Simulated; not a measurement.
In r²SCAN+D4 in a plane-wave PAW code, AlGeO₃ in the tetragonal phase (P4mm; Al on 1b, Ge on 1a, O on 2c, O on 1b) relaxes to a = 3.441 Å, c = 4.481 Å. Its formation energy from the elements is -1.92 eV/atom, with no fitted shifts.

Electronic character: metallic (no gap).

Bader charges are Al +2.58, Ge +1.74, O -1.50 to -1.33 e.

The start of the workflow was typed in or built on a structure type; neither database checked (COD, Materials Project) lists it. Whether it is the stable phase at ambient conditions was not checked. The r²SCAN+D4 relaxation kept the symmetry of its start; its stability against distortions is not shown here. With an odd number of electrons in the cell and no spin polarisation, the count alone makes it a metal. The references are the lowest solids computed at this level, not always the standard phases (solids in place of the gases). Spin–orbit coupling is left out wherever it is not named.

Potentials: the earlier of the program's two PAW sets. The files were generated under PBE; for other functionals the program regenerates the frozen cores, and for LDA and PBEsol the local potential too.
